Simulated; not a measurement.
SiO2 (rutile, P4_2/mnm) at seven volumes, plane-wave PAW PBE, shape and atoms relaxed at each. One row is withheld.

```tsv
V (Å³/atom)	P (GPa)	gap on the k-mesh (eV)
7.322	31.41	6.56
7.563	19.01	6.00
7.805	8.62	5.50
8.046	0.02	5.04
8.287	-6.95	4.64
8.529	?	?
8.770	-16.41	4.03
```

Fit the shown pressures and predict the withheld one.

P = (3/2)B₀(x^(7/2) − x^(5/2))[1 + (3/4)(B′ − 4)(x − 1)] with x = (V₀/V)^(2/3). Least squares on the six rows gives V₀ = 8.049 Å³/atom, B₀ = 250 GPa, B′ = 6.07. At V = 8.529, x = 0.9621 and P = -12.14 GPa. The run itself gave -12.40 GPa.

Do the same for the gap.

A parabola in y = ln(V/V₀) gives E_g = 5.04 + (-13.9)y + (24)y² eV; at y = 0.0579 that is 4.31 eV. The run gave 4.30 eV.

This is a known high-pressure phase of the composition, computed here without thermal motion at the pressures in the table. The cell was relaxed with PBE under the symmetry of its start; phonons on a q-mesh, run only at 8.046 Å³/atom, show no instability there.

Potentials: the later of the program's two PAW sets.
